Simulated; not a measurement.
Problem. Each is relaxed and computed with plane-wave PAW r²SCAN. Which alone has a direct gap?
(A) NiO, nearly rock salt
(B) CaO, P4/nmm (Ca on 2c, O on 2a)
(C) MgO, rock salt
(D) MgS, rock salt

Solution. C, MgO, rock salt. MgO: gap 5.68 eV (direct); MgS: gap 3.47 eV (indirect); NiO: gap 2.39 eV (indirect); CaO: gap 4.06 eV (indirect). Spin orders computed, not proven ground states: NiO, nearly rock salt antiferromagnetic. Typed or built starts, not in the databases checked: CaO, P4/nmm (Ca on 2c, O on 2a). Not the usual ambient phase: CaO, P4/nmm (Ca on 2c, O on 2a). All cells were relaxed under the symmetry of their starts (and spin orders); stability against distortions was not tested throughout. No Hubbard U is applied.

Potentials: the earlier of the program's two PAW sets. The files were generated under PBE; for other functionals the program regenerates the frozen cores, and for LDA and PBEsol the local potential too.
